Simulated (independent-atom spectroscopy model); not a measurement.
# Data sheet for BaCu₂SnS₄ from an independent-atom model

Density 4.485 g/cm³ (from a DFT-relaxed cell); formula mass 511 g/mol; mass fractions Ba 26.9 %, Cu 24.8 %, Sn 23.2 %, S 25.1 %.

**X-ray optical constants.** Calculated from Henke scattering factors for independent atoms, n = 1 − δ + iβ; rough below about 100 eV and near edges. The attenuation length counts photoabsorption alone, and no critical angle is given where β exceeds 0.3 δ.

```
hν (eV)          δ          β  attenuation length (μm)  critical angle (°)
    135  2.002e-02  1.052e-02                   0.0695                   –
 1486.7  3.352e-04  1.003e-04                    0.662                1.48
   1740  2.503e-04  5.934e-05                    0.956                1.28
 2293.2  1.432e-04  2.307e-05                     1.87               0.970
   4930  3.218e-05  3.647e-06                     5.49               0.460
   5910  2.275e-05  2.891e-06                     5.77               0.386
 9251.7  9.503e-06  8.773e-07                     12.2               0.250
12398.4  5.419e-06  2.988e-07                     26.6               0.189
  13600  4.507e-06  2.114e-07                     34.3               0.172
17479.3  2.722e-06  8.196e-08                     68.9               0.134
```

The total electron density is 1.20 per Å³.

**Electron-excited X-ray lines.** Calculated thin-foil intensities (RBEB ionisation, xraylib yields and rates) for an ideal detector. Only a fixed set of main lines is modelled (Kα, Kβ; from Sc Lℓ, Lη, Lα, Lβ1-4,6,15, Lγ1-3; from Gd Mα and Mβ, which are rough), and Siegbahn partners within 80 eV are merged at their weighted mean. Lines under 0.5 % are left out.

Conditions: 80 keV beam, spectrum up to 40 keV.

Peaks as energy (keV) (assignment, relative intensity): 0.811 (Cu Lℓ, 3.5), 0.831 (Cu Lη, 0.82), 0.930 (Cu Lα1,2, 56.1), 0.949 (Cu Lβ1, 14.4), 1.022 (Cu Lβ3,4, 2.8), 2.307 (S Kα1,2, 100.0), 2.464 (S Kβ1,3, 6.2), 3.045 (Sn Lℓ, 0.94), 3.443 (Sn Lα1,2, 25.1), 3.663 (Sn Lβ1, 10.6), 3.734 (Sn Lβ3,4, 4.4), 3.905 (Sn Lβ2,15, 3.0), 3.954 (Ba Lℓ, 0.88), 4.132 (Sn Lγ1, 1.3), 4.376 (Sn Lγ2,3, 0.86), 4.465 (Ba Lα1,2, 22.9), 4.827 (Ba Lβ1, 10.1), 4.897 (Ba Lβ3,4, 4.0), 5.157 (Ba Lβ2,15, 3.6), 5.531 (Ba Lγ1, 1.6), 5.804 (Ba Lγ2,3, 0.91), 8.041 (Cu Kα1,2, 43.7), 8.905 (Cu Kβ1,3, 5.9), 25.044 (Sn Kα2, 1.5), 25.271 (Sn Kα1, 2.8), 28.471 (Sn Kβ1,3, 0.79), 31.817 (Ba Kα2, 0.83), 32.194 (Ba Kα1, 1.5).

**Photoelectron survey.** Simulated survey. Each area is atoms × Dirac-Hartree-Slater cross section × dipole angular factor (unpolarised light) × TPP-2M mean free path, with flat transmission and tabulated elemental binding energies, so there are no chemical shifts. The TPP-2M gap parameter is set to 0, which shortens the paths if the solid is an insulator. Listed are full shells bound by more than 14 eV, with kinetic energy above 150 eV and area above 1 % of the strongest (a doublet is listed only if both partners pass the cuts on binding and kinetic energy, and then whole if its stronger partner passes 1 %); Auger lines and the 2s levels of N, O and F are left out, and shallow levels are bands in real solids.

Conditions: photon energy 1486.7 eV, 54.7° between source and analyser.

Peaks as binding energy (eV) (assignment, relative intensity): 14.8 (Ba 5p3/2, 2.5), 17.0 (Ba 5p1/2, 1.3), 23.9 (Sn 4d5/2, 9.9), 24.9 (Sn 4d3/2, 6.9), 30.3 (Ba 5s, 1.3), 75.1 (Cu 3p3/2, 19.8), 77.3 (Cu 3p1/2, 10.3), 83.6 (Sn 4p, 16.0), 89.9 (Ba 4d5/2, 20.8), 92.6 (Ba 4d3/2, 14.4), 122.5 (Cu 3s, 11.4), 137.1 (Sn 4s, 4.7), 162.5 (S 2p3/2, 25.4), 163.6 (S 2p1/2, 13.0), 178.6 (Ba 4p3/2, 15.6), 192.0 (Ba 4p1/2, 7.6), 230.9 (S 2s, 32.0), 253.5 (Ba 4s, 6.2), 484.9 (Sn 3d5/2, 67.7), 493.2 (Sn 3d3/2, 46.5), 714.6 (Sn 3p3/2, 36.3), 756.5 (Sn 3p1/2, 17.0), 780.5 (Ba 3d5/2, 91.0), 795.7 (Ba 3d3/2, 61.9), 884.7 (Sn 3s, 10.7), 932.7 (Cu 2p3/2, 100.0), 952.3 (Cu 2p1/2, 50.3), 1063.0 (Ba 3p3/2, 29.8), 1096.7 (Cu 2s, 26.4), 1137.0 (Ba 3p1/2, 12.1), 1293.0 (Ba 3s, 6.0).
